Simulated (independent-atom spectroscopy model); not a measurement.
# X-ray reflectivity of BN / GaP / Be / Si

Simulated: specular X-ray reflectivity by Parratt recursion with Névot-Croce roughness and Henke factors; no beam divergence or background; θ is the grazing angle of incidence, not 2θ. Photon energy 6930.3 eV; layers from the top.

```tsv
layer	density (g/cm³)	thickness (nm)	roughness of its top (nm)
BN	1.83	12.7	0.15
GaP	4.09	4.86	1
Be	1.78	34.1	0.73
Si	2.33	substrate	0.23
```

```csv
θ (°),log₁₀ R
0.07,0.00
0.09,0.00
0.11,0.00
0.13,0.00
0.15,0.00
0.17,0.00
0.19,-0.01
0.21,-0.01
0.23,-0.16
0.25,-0.03
0.27,-0.49
0.29,-0.71
0.31,-0.70
0.33,-1.00
0.35,-1.44
0.37,-1.76
0.39,-1.84
0.41,-1.52
0.43,-1.27
0.45,-1.20
0.47,-1.30
0.49,-1.49
0.51,-1.63
0.53,-1.64
0.55,-1.67
0.57,-1.82
0.59,-2.14
0.61,-2.63
0.63,-3.15
0.65,-3.24
0.67,-2.91
0.69,-2.58
0.71,-2.41
0.73,-2.40
0.75,-2.52
0.77,-2.68
0.79,-2.67
0.81,-2.58
0.83,-2.60
0.85,-2.79
0.87,-3.21
0.89,-3.82
0.91,-3.85
0.93,-3.82
0.95,-4.39
0.97,-4.87
0.99,-3.75
1.01,-3.46
1.03,-3.49
1.05,-3.77
1.07,-4.01
1.09,-3.78
1.11,-3.63
1.13,-3.76
1.15,-4.29
1.17,-5.40
1.19,-4.25
1.21,-3.98
1.23,-4.10
1.25,-4.38
```

The reflectivity stays below one half from 0.27° on. Away from its ends the grid shows 8 minima deeper than 0.02 in log₁₀ R, and log₁₀ R is -4.4 at 1.25°.
